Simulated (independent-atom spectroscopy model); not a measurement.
# Angle-resolved photoemission from 1.1 nm Cr on Si

Model calculation of the angle-resolved photoelectron peak ratio of a uniform film on a substrate, with effective attenuation lengths from TPP-2M inelastic mean free paths (nominal band gaps) corrected for elastic scattering by the single-scattering albedo, Dirac-Hartree-Slater cross sections, magic-angle geometry in the dipole approximation. Angles are from the surface normal. Film Cr (6.42 g/cm³) on Si (2.33 g/cm³), photon energy 1253.6 eV, peaks Cr 2p3/2 (film) and Si 2s (substrate).

Attenuation lengths: 1.04 nm for the film peak in the film, 1.58 nm for the substrate peak in the film and 2.33 nm in the substrate.

The ratio is R = R∞·[1 − exp(−d/(L_f cos θ))]/exp(−d/(L_s cos θ)), with L_f and L_s the first two lengths and R∞ = 5.822 the ratio of the bulk signals, which holds the third.

| emission angle (°) | film/substrate ratio |
| --- | --- |
| 0 | 7.62 |
| 10 | 7.77 |
| 20 | 8.25 |
| 30 | 9.17 |
| 40 | 10.8 |
| 45 | 12.1 |
| 50 | 13.9 |
| 55 | 16.5 |
